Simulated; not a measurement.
**Li4Ca3 and its competing phases**

Theory: DFT PBE, scalar-relativistic, plane waves, PAW. All cells share a 420 eV cutoff and Γ-centred k meshes spaced at most about 0.3 Å⁻¹ (about 0.25 or finer for metals, 2π included). No spin polarisation.

The zero of energy is the elements' standard structures at the same level; no fitted shifts are applied.

Temperature and zero-point effects are left out.

The competitors are the elements and 2 reference phases of this chemical system (from databases or known types: Li2Ca, LiCa3), relaxed at the same level; other known phases may be missing.

The candidate was reached from: random cell.

```cif
data_structure
_symmetry_space_group_name_H-M 'P 1'
_symmetry_Int_Tables_number 1
_cell_length_a 6.0904
_cell_length_b 6.0904
_cell_length_c 6.0904
_cell_angle_alpha 90.000
_cell_angle_beta 90.000
_cell_angle_gamma 90.000
_cell_volume 225.91
loop_
_atom_site_label
_atom_site_type_symbol
_atom_site_fract_x
_atom_site_fract_y
_atom_site_fract_z
_atom_site_occupancy
Li1 Li 0.00000 0.00000 0.00000 1
Li2 Li 0.50000 0.00000 0.00000 1
Li3 Li 0.00000 0.50000 0.00000 1
Li4 Li 0.00000 0.00000 0.50000 1
Ca1 Ca 0.00000 0.50000 0.50000 1
Ca2 Ca 0.50000 0.00000 0.50000 1
Ca3 Ca 0.50000 0.50000 0.00000 1
```

**Question.** Into what would it decompose?

**Answer.** Its formation energy is 0.250 eV/atom. The lowest competing mixture at this composition is this:

```json
{"phase": "Ca", "space group": "-", "source": "element", "share of atoms": "0.1429", "ΔE_f (eV/atom)": "0.000"}
{"phase": "Li2Ca", "space group": "P6_3/mmc (No. 194)", "source": "Materials Project", "share of atoms": "0.8571", "ΔE_f (eV/atom)": "-0.020"}
```

The mixture lies at -0.017 eV/atom, and the candidate lies 0.27 eV/atom above it. The candidate matches no cell in the subsets of the Crystallography Open Database and the Materials Project at hand. A phase this far over the hull is unlikely to be made.
